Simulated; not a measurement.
# CmGe3 in the AuCu3-type structure

Computed with an electronic-structure code (plane waves, PAW, 420 eV cutoff): PBEsol, scalar-relativistic, collinear spin, 8×8×8 k-mesh, Gaussian smearing of 0.05 eV. The datasets are the program's generated set soft_2.

```
Cm Ge
1.0
     4.22888    0.00000    0.00000
     0.00000    4.22888    0.00000
     0.00000    0.00000    4.22888
Cm Ge
1 3
Cartesian
  0.0000 0.0000 0.0000
  0.0000 2.1144 2.1144
  2.1144 2.1144 0.0000
  2.1144 0.0000 2.1144
```

The start was a prototype's sites filled with these elements, not a measured cell.

Magnetic state: ferromagnetic, site spin moments Cm 6.27; Ge -0.07 μB.

Q: Which orbitals carry the states at the Fermi level, and how many states are there?

A: Within 0.1 eV of it: Ge 4p 43 %, Cm 5f 36 %, Cm 6d 13 % (shares among the projected shells). The density of states at the Fermi level is about 2 states/eV per cell, averaged over 0.3 eV.

Density of states (tetrahedra, averaged over 0.5 eV; states/eV per cell of 4 atoms; energy in eV from the Fermi level; projections on Löwdin-orthogonalised atomic orbitals, summed over sites):

| E | total | Ge 4p | Cm 5f up | Cm 5f down | Cm 6d up | Cm 6d down |
| --- | --- | --- | --- | --- | --- | --- |
| -5.60 | 0.1 | 0.0 | 0.0 | 0.0 | 0.0 | 0.0 |
| -5.10 | 0.3 | 0.2 | 0.0 | 0.0 | 0.0 | 0.0 |
| -4.60 | 1.2 | 0.8 | 0.0 | 0.0 | 0.1 | 0.1 |
| -4.10 | 1.2 | 0.8 | 0.1 | 0.0 | 0.1 | 0.1 |
| -3.60 | 1.7 | 1.1 | 0.1 | 0.0 | 0.1 | 0.1 |
| -3.10 | 3.0 | 1.8 | 0.5 | 0.0 | 0.3 | 0.2 |
| -2.60 | 8.5 | 2.0 | 5.4 | 0.0 | 0.5 | 0.4 |
| -2.10 | 8.3 | 1.2 | 6.3 | 0.1 | 0.3 | 0.3 |
| -1.60 | 2.1 | 0.9 | 0.6 | 0.1 | 0.2 | 0.2 |
| -1.10 | 2.4 | 1.2 | 0.3 | 0.1 | 0.2 | 0.2 |
| -0.60 | 1.7 | 0.8 | 0.2 | 0.2 | 0.2 | 0.1 |
| -0.10 | 2.0 | 0.9 | 0.1 | 0.6 | 0.1 | 0.2 |
| 0.40 | 2.6 | 1.0 | 0.1 | 0.9 | 0.2 | 0.1 |
| 0.90 | 3.6 | 0.9 | 0.1 | 2.1 | 0.2 | 0.1 |
| 1.40 | 8.3 | 0.8 | 0.0 | 6.7 | 0.2 | 0.2 |
| 1.90 | 3.7 | 1.0 | 0.0 | 1.7 | 0.3 | 0.2 |
| 2.40 | 2.7 | 0.9 | 0.0 | 0.6 | 0.5 | 0.2 |
| 2.90 | 2.8 | 1.0 | 0.0 | 0.3 | 0.6 | 0.3 |
| 3.40 | 2.8 | 1.0 | 0.0 | 0.1 | 0.5 | 0.5 |
| 3.90 | 3.1 | 1.2 | 0.0 | 0.1 | 0.7 | 0.5 |
| 4.40 | 3.3 | 1.5 | 0.0 | 0.1 | 0.5 | 0.6 |
| 4.90 | 2.8 | 1.3 | 0.0 | 0.0 | 0.3 | 0.6 |

Without a U the 5f levels of Cm lie too near the Fermi level, so their share of the states there, and what hangs on it, is overstated. These numbers lack spin–orbit coupling. The run wasn't fully tested for a lower electronic state. Site moments are of spin, integrated over atomic spheres. Only parallel moments were tried, so the real magnetic order may be another.

A run of the calculation behind this (4 atoms in its input, 2 SCF iterations) took 24 s of wall time on 4 threads of AMD EPYC 7R43 (Zen 3), with a peak memory of 0.71 GiB. Launch command: `dft run input.yaml --threads 4 --pin off --max-ram 4096MiB --backend cpu --events-out ev --progress --plain --runs-dir out`. The host was shared with other jobs. The program was a development build.
